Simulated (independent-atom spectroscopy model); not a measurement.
## Ion backscattering of CaTi₂O₄

Material: CaTi₂O₄, density 4.363 g/cm³ (from a cell in the Crystallography Open Database). Simulated ion backscattering from a thin film (Rutherford cross sections with L'Ecuyer screening, mean atomic weights, no energy loss or resonances); ideal resolution, and atoms about as light as the ion give no peak.

Conditions: 2 MeV ⁴He ions, scattering angle 170°.

```csv
energy (keV),assignment,relative intensity,kinematic factor,cross section (b/sr)
725,O,23.7,0.3625,0.0741
1344,Ca,41.1,0.6718,0.515
1434,Ti,100.0,0.7170,0.626
```
